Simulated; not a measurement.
LaAlO$_{3}$ (cubic perovskite, space group No. 221) at seven volumes, LDA in a plane-wave PAW code, scaled uniformly. One row is withheld.

| V (Å³/atom) | P (GPa) | gap on the k-mesh (eV) |
|---|---|---|
| 9.507 | 25.67 | 3.61 |
| 9.820 | 15.72 | 3.60 |
| 10.134 | 7.24 | 3.57 |
| 10.447 | 0.00 | 3.52 |
| 10.760 | -6.19 | 3.46 |
| 11.074 | -11.48 | 3.41 |
| 11.387 | ? | ? |

Question: Fit the shown pressures and predict the withheld one.

Answer: P = (3/2)B₀(x^(7/2) − x^(5/2))[1 + (3/4)(B′ − 4)(x − 1)] with x = (V₀/V)^(2/3). Least squares on the six rows gives V₀ = 10.447 Å³/atom, B₀ = 223 GPa, B′ = 4.24. At V = 11.387, x = 0.9442 and P = -16.01 GPa. The run itself gave -16.00 GPa.

Question: Do the same for the gap.

Answer: A parabola in y = ln(V/V₀) gives E_g = 3.52 + (-1.6)y + (-7)y² eV; at y = 0.0862 that is 3.33 eV. The run gave 3.36 eV.

Space group Pm-3m (cubic perovskite). This is a known high-temperature phase of the composition, computed here at zero temperature. Symmetry was held in the LDA relaxation. At this level the phase is dynamically unstable (imaginary phonons). Scalar-relativistic: spin–orbit coupling is off unless named, which matters more the heavier the elements.

Potentials: the earlier of the program's two PAW sets. The files were generated under PBE; for other functionals the program regenerates the frozen cores, and for LDA and PBEsol the local potential too.
